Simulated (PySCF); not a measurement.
# What different calculations give for C4H4N (SMILES C1=C[N]C=C1, multiplicity 2)

**Molecular properties.** Dipole moment: 2.06 D (M06-2X/def2-TZVP, PySCF) [1]. Dipole moment: 1.97 D (PBE/def2-TZVP, PySCF) [1]. Dipole moment: 2.10 D (ωB97X/def2-TZVP, PySCF) [2]. Mean static polarisability: 47.8 bohr³ (M06-2X/def2-TZVP, PySCF) [1]. Mean static polarisability: 48.8 bohr³ (PBE/def2-TZVP, PySCF) [1]. Mean static polarisability: 47.7 bohr³ (ωB97X/def2-TZVP, PySCF) [2].

[1] gas phase, geometry r2SCAN-D4/def2-SVP. [2] gas phase, geometry B3LYP-D3(BJ)/def2-SVP.

Each value carries the errors of the level beside it; levels differ from row to row.
